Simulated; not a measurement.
Relaxed-ion elastic tensor of ZnSiP2 (chalcopyrite, I-42d) in GPa (Voigt order), DFT-LDA with PAW potentials; density 3.53 g/cm³, 18.27 Å³ per atom.

```
 152  68.6  72.4   0.0   0.0   0.0
68.6   152  72.4   0.0   0.0   0.0
72.4  72.4   151   0.0   0.0   0.0
 0.0   0.0   0.0  75.4   0.0   0.0
 0.0   0.0   0.0   0.0  75.4   0.0
 0.0   0.0   0.0   0.0   0.0  74.2
```

**Question.** Is the crystal mechanically stable?

**Answer.** Yes: the smallest eigenvalue of C is 74.2 GPa.

**Question.** Work out the Voigt, Reuss and Hill averages.

**Answer.** K_V = 98.0, K_R = 98.0, K_H = 98.0; G_V = 61.1, G_R = 55.7, G_H = 58.4 GPa.

**Question.** Give Young's modulus, Poisson's ratio, Pugh's ratio and the universal anisotropy index.

**Answer.** E = 9KG/(3K + G) = 146 GPa; ν = 0.25; K/G = 1.68 (near the Pugh limit of 1.75, no verdict); A_U = 5G_V/G_R + K_V/K_R − 6 = 0.48.

**Question.** Estimate the sound speeds and the Debye temperature.

**Answer.** v_l = √((K + 4G/3)/ρ) = 7060 m/s, v_t = √(G/ρ) = 4070 m/s, mean 4510 m/s; Θ = (h/k)(3n/4πV)^(1/3) v_m = 510 K.

**Question.** How much does each axis shrink under pressure?

**Answer.** Linear compressibilities β_i = Σ_j S_ij (j = 1 to 3): x 3.4, y 3.4, z 3.3 per TPa.

The LDA relaxation kept the symmetry of its start; phonons on a q-mesh show no instability.

Potentials: the later of the program's two PAW sets.
